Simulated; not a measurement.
A scan (energy over volume and axial ratio; atoms clamped) gave these values. Method: PBE (plane waves to 420 eV, PAW, scalar-relativistic).

The modulus against c/a change at fixed volume, (3/4V)·∂²E/∂(ln c/a)² (fit, atoms clamped) comes out as 82 GPa, an upper bound as the atoms could relax.

Problem. Of these crystals, all scanned alike, which one is it?
A) TiO₂ (rutile)
B) NbAs (NbAs type, space group I4_1md)
C) MgF₂ (rutile)
D) Te (trigonal-Te type, space group P3_121)

Solution. B, NbAs (NbAs type, space group I4_1md). The others have, for the modulus against c/a change at fixed volume, (3/4V)·∂²E/∂(ln c/a)²: Te 14 GPa, MgF2 59 GPa, TiO2 130 GPa

All were relaxed with their symmetry unable to fall. At this level the bands of NbAs touch or barely overlap. NbAs is run without spin polarisation. Relaxed NbAs has the space group of a phase filed in the COD or a table of measured cells, and wasn't matched to it further. Spin-orbit coupling is left out. TiO2 is run without spin polarisation. As the atoms are clamped, bonds stretch with the cell, which overstates energies and stresses. With partly filled bands, the response to shear is sensitive to the k mesh, so small differences along c/a are uncertain.

(A scan under strain: stresses follow from slopes of the energy per volume, elastic moduli from its curvatures.)
